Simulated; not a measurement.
**BN, first-principles data**

BN:
```
BN
1.0
    0.00000     1.74132     1.74132
    1.74132     0.00000     1.74132
    1.74132     1.74132     0.00000
N B
1 1
Cartesian
  0.00000   0.00000   0.00000
  1.74132   1.74132   1.74132
```

Space group Fm-3m (No. 225), rock salt; conventional cell a = b = c = 3.483 Å, α = β = γ = 90.00°.

Method: PBEsol in a plane-wave PAW code. The cell and atoms are relaxed at this level. Other levels are named where they apply.

Cell and energy:

```
Item                                                         Result
-----------------------------------------------------  ------------
Volume per atom                                             5.28 Å³
Density                                                  3.90 g/cm³
Formation energy from the elements (no fitted shifts)  0.34 eV/atom
```

Electronic structure:

```
Quantity                                                                    Value
----------------------------------------  ---------------------------------------
Band gap                                                       1.28 eV (indirect)
Valence-band maximum                      on the K–Γ line, 56 % of the way from K
Conduction-band minimum                               at X (3 equivalent valleys)
Smallest direct gap on the standard path                                  5.87 eV
Electron effective mass                     0.34, 0.34, 1.8 mₑ (principal values)
HSE06 gap on the PBEsol cell                                              2.25 eV
```

Mechanics:

```
Property                                                                       Value
--------------------------------------------  --------------------------------------
Bulk modulus (Birch–Murnaghan fit)                                           398 GPa
Pressure derivative B′                                                           3.8
Elastic constants (relaxed ions, GPa)                C11 = 572, C12 = 312, C44 = 635
Mechanical stability                          stable (all eigenvalues of C positive)
Hill bulk and shear moduli                                           399 and 341 GPa
Young's modulus                                                              796 GPa
Poisson's ratio                                                                 0.17
Debye temperature from the elastic constants                                  1760 K
```

Dielectric response:

```
Quantity                                               Value
----------------------------------------  ------------------
Electronic dielectric constant ε∞ (DFPT)                8.56
Born charges (a third of the trace)       N -3.84, B +3.84 e
```

Phonons:

```
Item                                                        Value
-------------------------------  --------------------------------
Zone-centre stability            unstable, softest mode 687i cm⁻¹
Dynamical stability on the path       unstable, down to 687i cm⁻¹
```

The start of the workflow was typed in or built on a structure type; neither database checked (COD, Materials Project) lists it. It is not the phase usual at ambient conditions (space group No. 186, 194, 216). The PBEsol relaxation kept the symmetry of its start. Its formation energy is positive at this level, so the cell may be metastable or incomplete. The references are the lowest solids computed at this level, not always the standard phases (solids in place of the gases).

Potentials: the later of the program's two PAW sets.
